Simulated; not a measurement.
## MoS, first-principles data

MoS (CsCl type, Pm-3m), a = b = c = 2.971 Å, α = β = γ = 90.00°.

Space group Pm-3m (No. 221), CsCl type; conventional cell a = b = c = 2.971 Å, α = β = γ = 90.00°.

Method: PBEsol in a plane-wave PAW code. Structure relaxed to zero pressure with the same functional. Other levels are named where they apply.

Cell and energy:

Volume per atom: 13.11 Å³
Density: 8.11 g/cm³
Formation energy from the elements (no fitted shifts): -32 kJ/mol of atoms

Electronic structure:

- Electronic character = metallic (no gap)
- Density of states at the Fermi level = 0.64 states/eV per atom (mean over ±0.08 eV)
- Gap with spin–orbit coupling = none (metallic)

Mechanics:

- Bulk modulus (Birch–Murnaghan fit): 240 GPa
- Pressure derivative B′: 4.8
- Elastic constants (relaxed ions, GPa): C11 = 500, C12 = 111, C44 = 126
- Mechanical stability: stable (all eigenvalues of C positive)
- Hill bulk and shear moduli: 241 and 150 GPa
- Young's modulus: 373 GPa
- Poisson's ratio: 0.24
- Debye temperature from the elastic constants: 602 K

Phonons:

* **Highest zone-centre frequency**: 6.11 THz
* **Zone-centre stability**: no imaginary mode at Γ

A made-up cell: these elements were put on the sites of a structure type; neither database checked (COD, Materials Project) lists it. Whether it is the stable phase at ambient conditions was not checked. Symmetry was held in the PBEsol relaxation. The run is not spin-polarised. As this level gives no gap, shear constants depend on the k-mesh and smearing (Fermi–Dirac, 0.1 eV here). As this level gives no gap, phonon frequencies hold no LO–TO term and depend on the k-mesh and smearing (Fermi–Dirac, 0.1 eV here). The references are the lowest solids computed at this level, not always the standard phases. Spin–orbit coupling is left out wherever it is not named.

Potentials: the earlier of the program's two PAW sets. The files were generated under PBE; for other functionals the program regenerates the frozen cores, and for LDA and PBEsol the local potential too.
